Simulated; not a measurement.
AgI:
```cif
data_AgI
_chemical_formula_sum 'Ag1 I1'
_space_group_name_H-M_alt 'P 1'
_space_group_IT_number 1
_cell_length_a 4.48878
_cell_length_b 4.48878
_cell_length_c 4.48878
_cell_angle_alpha 60.000
_cell_angle_beta 60.000
_cell_angle_gamma 60.000
loop_
_space_group_symop_operation_xyz
  'x, y, z'
loop_
_atom_site_label
_atom_site_type_symbol
_atom_site_fract_x
_atom_site_fract_y
_atom_site_fract_z
_atom_site_occupancy
Ag1 Ag 0.00000 0.00000 0.00000 1
I1 I 0.25000 0.25000 0.25000 1
```

Relaxed with LDA.

**Question.** Decompose the optical modes at the zone centre into irreducible representations, and say which are infrared and Raman allowed.

**Answer.** Point group -43m: Γ_opt = T2. Infrared: T2. Raman: T2.

**Question.** Assign frequencies (DFPT, LDA in a plane-wave PAW code; without the LO–TO term).

**Answer.** T2 117 cm⁻¹.

Space group F-43m (zinc blende). The cell was relaxed with LDA under the symmetry of its start. The run is not spin-polarised. Scalar-relativistic: spin–orbit coupling is off unless named, which matters more the heavier the elements.

Potentials: the earlier of the program's two PAW sets. The files were generated under PBE; for other functionals the program regenerates the frozen cores, and for LDA and PBEsol the local potential too.
